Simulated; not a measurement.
Si2N2O:
```yaml
crystal:
  lattice:
    - [4.46074, -2.75861, 0.00000]
    - [4.46074, 2.75861, 0.00000]
    - [0.00000, 0.00000, 4.86510]
  atoms:
    - { symbol: Si, position: [0.02568, 0.32750, 0.27109] }
    - { symbol: Si, position: [0.97432, 0.67250, 0.77109] }
    - { symbol: Si, position: [0.67250, 0.97432, 0.27109] }
    - { symbol: Si, position: [0.32750, 0.02568, 0.77109] }
    - { symbol: N, position: [0.09410, 0.34219, 0.61626] }
    - { symbol: N, position: [0.90590, 0.65781, 0.11626] }
    - { symbol: N, position: [0.65781, 0.90590, 0.61626] }
    - { symbol: N, position: [0.34219, 0.09410, 0.11626] }
    - { symbol: O, position: [0.78774, 0.21226, 0.21804] }
    - { symbol: O, position: [0.21226, 0.78774, 0.71804] }
```

Tensor components refer to the Cartesian frame of this cell.

Task: Give the high-frequency dielectric tensor and the Born effective charge tensors of the independent atoms from DFPT, PBEsol in a plane-wave PAW code.

Result: 
ε∞:
```
3.18  0.00  0.00
0.00  3.44  0.00
0.00  0.00  3.59
```
Z* of atom 1 (Si), rows: field, columns: displacement, in e:
```
 3.31  -0.01   0.04
 0.39   3.28  -0.02
-0.11   0.00   3.42
```
Z* of atom 5 (N), rows: field, columns: displacement, in e:
```
-1.55  -0.51  -0.32
-0.56  -2.68   0.09
-0.25   0.13  -2.79
```
Z* of atom 9 (O), rows: field, columns: displacement, in e:
```
-3.51   0.00   0.00
 0.00  -1.20   0.03
 0.00  -0.02  -1.26
```

Space group Cmc2_1. The first step of the workflow began from a Materials Project structure, measured or hypothetical; the Crystallography Open Database files this formula in space group No. 36, but the cells were not matched. Its standing as an ambient phase is unchecked. The cell was relaxed with PBEsol under the symmetry of its start; its stability against distortions is not shown here.

Potentials: the earlier of the program's two PAW sets. The files were generated under PBE; for other functionals the program regenerates the frozen cores, and for LDA and PBEsol the local potential too.
